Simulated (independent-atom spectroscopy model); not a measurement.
Simulated ion backscattering from a thin film (Rutherford cross sections with L'Ecuyer screening, mean atomic weights, no energy loss or resonances); ideal resolution, and atoms about as light as the ion give no peak. Conditions: 2 MeV ⁴He ions, scattering angle 150°.

**Question.** Which composition gives this spectrum?

```
energy (keV)  relative intensity
        1550                25.5
        1628               100.0
        1690                49.5
```

In this model the signal per atom, relative to the largest, is 0.514 for the peak at 1550, 0.673 for the peak at 1628, 1.00 for the peak at 1690.

A. Y₂NiGe₆
B. YNi₂Ge₂
C. YNiGe₃
D. Y₂NiGe₃

**Answer.** C. Assignments: 1550 Ni, 1628 Ge, 1690 Y. Intensity over signal per atom gives Ni 25.5/0.514 ≈ 50, Ge 100.0/0.673 ≈ 150, Y 49.5/1.00 ≈ 50, in the ratio 1 : 3 : 1.
